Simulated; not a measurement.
Nb$_{2}$SnC in space group P6_3/mmc (No. 194; Nb on 4f, Sn on 2d, C on 2a) at seven volumes, r²SCAN (plane waves, PAW), shape and atoms relaxed at each. One row is withheld.

```
V (Å³/atom)  P (GPa)
-----------  -------
14.464         20.13
14.940         12.38
15.417             ?
15.894          0.00
16.371         -4.65
16.848         -8.45
17.324        -10.40
```

Problem. Fit the shown pressures and predict the withheld one.

Solution. P = (3/2)B₀(x^(7/2) − x^(5/2))[1 + (3/4)(B′ − 4)(x − 1)] with x = (V₀/V)^(2/3). Least squares on the six rows gives V₀ = 15.883 Å³/atom, B₀ = 163 GPa, B′ = 6.20. At V = 15.417, x = 1.0201 and P = 5.32 GPa. The run itself gave 5.67 GPa.

The row at 17.324 Å³/atom spoils the fit. From the row before it, c shrinks from 14.02 to 13.89 Å while a jumps from 3.33 to 3.39 Å, so the stretched cell has left the branch of the other rows, and the pressure falls by much less than the trend. One smooth equation of state doesn't describe both branches: B₀ and B′ above are parameters of this mixed fit, not properties of the unstretched crystal.

The workflow started from a Materials Project entry (that database holds measured and hypothetical structures alike); the Crystallography Open Database copy checked does not list it. Its standing as an ambient phase is unchecked. The cell was relaxed with r²SCAN under the symmetry of its start; of distortions, only those at the zone centre were tested. No spin polarisation was allowed. Scalar-relativistic: spin–orbit coupling is off unless named, which matters more the heavier the elements.

Potentials: the later of the program's two PAW sets.
